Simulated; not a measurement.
The relaxed structure here is a generated cell of TiC: the first start was made by a random draw of sites in a space group, and the end was not matched to a known phase here, so it may be hypothetical. Known forms of TiC include space group No. 225.

The end point of a relaxation of TiC. The numbers are results of PBEsol (plane waves to 420 eV, PAW, scalar-relativistic), not measurements.

```
CELL_PARAMETERS angstrom
      3.13234     0.00000     0.00000
     -1.56617     2.71268     0.00000
      0.00000     0.00000     4.65002
ATOMIC_POSITIONS crystal
  C  0.00000 0.00000 0.50000
  C  0.00000 0.00000 0.00000
  Ti 0.33333 0.66667 0.75000
  Ti 0.66667 0.33333 0.25000
```

Question: Find the space group and the Wyckoff positions (tolerance 0.01 Å).

Answer: Space group P6₃/mmc (No. 194); a = b = 3.1323 Å, c = 4.6500 Å, α = β = 90.00°, γ = 120.00°

```
atom  site  symmetry       x       y       z
----  ----  --------  ------  ------  ------
C       2a      -3m.  0.0000  0.0000  0.0000
Ti      2d      -6m2  0.6667  0.3333  0.2500
```

This is the NiAs type.

Question: Give the shortest distances between elements (the closest pairs, up to four, under 3.6 Å).

Answer: C–Ti 2.15 Å; C–C 2.33 Å; Ti–Ti 2.95 Å.

```yaml
volume_per_atom: 9.88 Å³
band_gap: no gap (metallic)
Density of states at the Fermi level: about 0.11 states/eV/atom (0.05 eV Fermi–Dirac broadening, 17×17×10 k-mesh)
```

No spin polarisation in the result.

The run could not lose the symmetry of its start, so the end can be a saddle point.
